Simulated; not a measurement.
Level: r2SCAN, no spin polarisation; 500 eV; 9×9×9 Γ-centred mesh; fermi-dirac occupations (width 0.1 eV); the program, fixed geometry.

Computed maps in the lattice plane spanned by a (left to right, 4.28 Å, 13 points from zero) and b (bottom to top, 4.28 Å, 13 points from zero), 90° apart, at height 0.500 along c. The fields are smooth PAW ones with compensation charges, not the true ones near nuclei.

Valence density. Digits on a logarithmic scale: 0 up to 0.03 e/Å³, each further digit a factor of 1.6, 9 from 1.3 e/Å³ up:
```
6799986555555
6999998655555
7999998655555
7999998655555
6899997555555
5688876556665
5566655678886
6555555799998
7555556899999
7555556899999
6555556899999
6555555689997
5667765567766
```

ELF. Ten even steps from '0' (0.24) to '9' (0.68):
```
0146520012221
0489971123322
1699983132232
1599982122232
0278850022321
0013200001110
0011100002310
0123220058872
1232221289995
1232231389996
0223321179984
0122210025641
0001100001100
```

Problem. The cell is LaSi2Pt2. Which atoms lie within 0.2 Å of this plane, and where (fractions of a and b)?

Solution. Pt at (0.75, 0.25), Pt at (0.25, 0.75). The whole cell:
```
La Pt Si
1.0
     0.00000    4.27716    0.00000
     4.27716    0.00000    0.00000
     2.13858    2.13858   -4.93180
La Pt Si
1 2 2
Cartesian
  0.0000 0.0000 0.0000
  2.1386 4.2772 -2.4659
  4.2772 2.1386 -2.4659
  2.1386 2.1386 -1.2330
  4.2772 4.2772 -3.6989
```

Origin: a known structure type with other elements, at an estimated volume, so it need not be a known compound. Caveats: f levels without a U or exact exchange are poorly placed.

The run behind this (5 atoms in its input) took 94 s (wall time) on one thread (processor not recorded). The program was a development build.
